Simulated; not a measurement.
CsGeI3 in space group R3m (No. 160; I on 9b, Cs on 3a, Ge on 3a), DFT-PBEsol with PAW potentials. The conduction-band minimum lies on the H0–L line, 2 % of the way from H0, with 6 equivalent valleys. Second derivatives d²E/dk² of the lowest band at one valley (eV·Å²), along Cartesian directions:

| direction | d²E/dk² |
|---|---|
| [100] | 26.92 |
| [010] | 43.80 |
| [001] | 83.86 |
| [110] | 63.78 |
| [101] | 36.37 |
| [011] | 69.22 |

Problem. Find the principal effective masses, the density-of-states mass and the conductivity mass.

Solution. Off-diagonal terms follow from H_xy = H[110] − (H_xx + H_yy)/2, and m*/mₑ = 7.620 eV·Å² over each eigenvalue: 0.085, 0.12, 5.0. One valley's DOS mass (m₁m₂m₃)^(1/3) = 0.37, conductivity mass 3/(Σ 1/mᵢ) = 0.15 mₑ.

Problem. What effective density of states Nc follows at 300 K for parabolic valleys?

Solution. Nc = 2.509e19 × 6 × (0.37)^(3/2) ≈ 3.4e19 cm⁻³.

The workflow started from an entry of the Crystallography Open Database (COD, 293 K). Its standing as an ambient phase is unchecked. Symmetry was held in the PBEsol relaxation; its stability against distortions is not shown here. Spin–orbit coupling is left out wherever it is not named.

Potentials: the later of the program's two PAW sets.

Edges and masses are those of Kohn–Sham bands, whose gap is no quasiparticle gap.
